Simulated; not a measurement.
Relaxed IrO2 (rutile):

```
IrO2
1.0
    4.52931     0.00000     0.00000
    0.00000     4.52931     0.00000
    0.00000     0.00000     3.17991
Ir O
2 4
Cartesian
  0.00000   0.00000   0.00000
  2.26466   2.26466   1.58996
  1.39702   1.39702   0.00000
  3.66168   0.86763   1.58996
  0.86763   3.66168   1.58996
  3.13229   3.13229   0.00000
```

The numbers are results of PBE (plane waves to 420 eV, PAW, scalar-relativistic), not measurements. k mesh 8×8×12 (Γ-centred), Fermi-Dirac smearing 0.05 eV. With partly filled bands, energies and forces of such displacements shift with the k mesh and the smearing. IrO2 is run without spin polarisation and with no Hubbard U. IrO2 was relaxed with its symmetry unable to fall. Spin-orbit coupling is left out, though Ir is heavy. The PAW data are the program's earlier set.

One atom of the cell was then moved (with its periodic images), all else fixed, and the forces (eV/Å) came out as:

```
atom      Fx      Fy     Fz
----  ------  ------  -----
Ir1    0.427   0.834  0.000
Ir2    2.621   3.229  0.000
O3    -3.457  -4.822  0.000
O4    -0.208   0.078  0.000
O5     0.095   0.667  0.000
O6     0.522   0.015  0.000
```

Problem. Which atom was moved, and by which vector (Å)?

Solution. O3, by (0.00, 0.33, 0.00), 0.33 Å in all.

(For displaced atoms, the force is minus the slope of the energy, and its curvature is a force constant, which sets phonon frequencies.)
